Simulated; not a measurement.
Values for one crystal, relaxed and computed with DFT-r²SCAN with PAW potentials; other levels are named.

| Quantity | Result |
|---|---|
| Volume per atom | 11.47 Å³ |
| Electronic character | metallic (no gap) |
| Density of states at the Fermi level | 0.31 states/eV per atom (mean over ±0.08 eV) |
| Formation energy from the elements (no fitted shifts) | -0.12 eV/atom |

Task: Which compound is it?
A) Fe3Co, P4/mmm (Fe on 1c, Fe on 2e, Co on 1a)
B) CsBi2, cubic Laves (MgCu2 type)
C) ScBe5, P6/mmm (Sc on 1a, Be on 2c, Be on 3g)
D) ScAl2, cubic Laves (MgCu2 type)

Result: A, Fe3Co, P4/mmm (Fe on 1c, Fe on 2e, Co on 1a)

The workflow started from a Materials Project entry (that database holds measured and hypothetical structures alike); the Crystallography Open Database copy checked does not list it. With Fe and Co taken as one species the cell has the higher symmetry Im-3m, so it may be an ordered model of a mixed-site phase. Whether it is the stable phase at ambient conditions was not checked. Symmetry was held in the r²SCAN relaxation; its stability against distortions is not shown here. The final state is ferromagnetic, chosen from 3 collinear starts compared on coarse meshes (ties went to the first, and starts can fall back to one state), not a proven ground state. Other orbital occupations within this spin state were not tried. The references are the lowest solids computed at this level, not always the standard phases.

Potentials: the later of the program's two PAW sets.
